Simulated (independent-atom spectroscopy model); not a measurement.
**Ti₃Ag: electron backscattering and penetration**

Material: Ti₃Ag, density 6.033 g/cm³ (from a cell in the Crystallography Open Database). Simulated by single-scattering Monte Carlo in a thick homogeneous target (6000 tracks per energy, so values carry statistical noise): Dirac partial-wave elastic cross sections of free atoms and continuous slowing down by the Joy-Luo formula, without straggling or secondary electrons. Tracks are followed down to 3 % of the beam energy or 100 eV, whichever is larger.

Input settings:

```yaml
task: "sem"
elements: ["Ti", "Ag"]
counts: [3, 1]
density: 6.033   # g/cm^3
beam_energy: [2, 7, 30]   # keV
tilt: 45   # deg
```

Beam tilt 45° from the normal.

```csv
beam (keV),backscatter coefficient,mean exit energy / beam energy,depth holding 99 % of tracks (nm),median deposition depth (nm),radius holding 90 % of exits (nm)
2,0.40,0.70,39,10,23
7,0.42,0.74,260,72,160
30,0.42,0.75,2800,820,1700
```

Run: 1.4 s of CPU time on 1 thread of Intel(R) Xeon(R) Processor @ 2.60GHz (shared host), peak memory 0.87 GiB.
